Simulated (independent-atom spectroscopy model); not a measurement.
X-ray reflectivity of InP / CuO / MgO / TaN / Si

Calculated: specular X-ray reflectivity by Parratt recursion with Névot-Croce roughness and Henke factors; no beam divergence or background; θ is the grazing angle of incidence, not 2θ. Photon energy 6930.3 eV; layers from the top.

```tsv
layer	density (g/cm³)	thickness (nm)	roughness of its top (nm)
InP	4.63	4.34	0.65
CuO	5.68	31.2	0.17
MgO	3.32	32.9	0.51
TaN	14.18	28.8	0.74
Si	2.33	substrate	0.67
```

```csv
θ (°),log₁₀ R
0.06,-0.01
0.07,-0.02
0.08,-0.02
0.09,-0.02
0.1,-0.02
0.11,-0.03
0.12,-0.03
0.13,-0.03
0.14,-0.03
0.15,-0.04
0.16,-0.04
0.17,-0.04
0.18,-0.05
0.19,-0.05
0.2,-0.05
0.21,-0.06
0.22,-0.06
0.23,-0.06
0.24,-0.07
0.25,-0.07
0.26,-0.08
0.27,-0.08
0.28,-0.09
0.29,-0.09
0.3,-0.10
0.31,-0.10
0.32,-0.11
0.33,-0.12
0.34,-0.13
0.35,-0.15
0.36,-0.17
0.37,-0.21
0.38,-0.41
0.39,-0.29
0.4,-0.52
0.41,-1.27
0.42,-0.43
0.43,-0.36
0.44,-0.49
0.45,-0.84
```

The reflectivity stays below one half from 0.4° on. Away from its ends the grid shows 2 minima deeper than 0.02 in log₁₀ R, and log₁₀ R is -0.8 at 0.45°.
